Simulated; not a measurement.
# How far is this CsH₃ from the hull?

Computed with an electronic-structure code, DFT PBE, scalar-relativistic, plane waves, PAW. All cells share a 420 eV cutoff and Γ-centred k meshes spaced at most about 0.3 Å⁻¹ (2π included). No spin polarisation.

Energies over the elements count from the elements' standard structures at the same level (H₂ as a molecule), with no fitted energy shifts.

Temperature and zero-point effects are left out. With hydrogen, zero-point motion can shift formation energies by some tens of meV/atom.

The competitors are the elements and 1 reference phase of this chemical system (from databases or known types: CsH), relaxed at the same level; other known phases may be missing.

The candidate was reached from: random cell.

```yaml
crystal:
  lattice:
    - [-2.10573, 2.10573, 4.15896]
    - [2.10573, -2.10573, 4.15896]
    - [2.10573, 2.10573, -4.15896]
  atoms:
    - { symbol: Cs, position: [0.50000, 0.50000, 0.00000] }
    - { symbol: H, position: [0.87459, 0.87459, 0.00000] }
    - { symbol: H, position: [0.12541, 0.12541, 0.00000] }
    - { symbol: H, position: [0.00000, 0.00000, 0.00000] }
```

Q: Is it stable, and against what?

A: Not stable. Its formation energy is -0.024 eV/atom. The lowest competing mixture at this composition is this:

```tsv
phase	space group	source	share of atoms	ΔE_f (eV/atom)
H₂ gas	-	element	0.5000	0.000
CsH	Fm-3m (No. 225)	textbook type	0.5000	-0.161
```

The mixture lies at -0.081 eV/atom, and the candidate lies 57 meV/atom above it. The candidate matches no cell in the subsets of the Crystallography Open Database and the Materials Project at hand. At finite temperature the entropy of the gas favours decomposition further. Shaken at random and relaxed again it fell by 26 meV/atom, so it probably isn't a firm minimum.
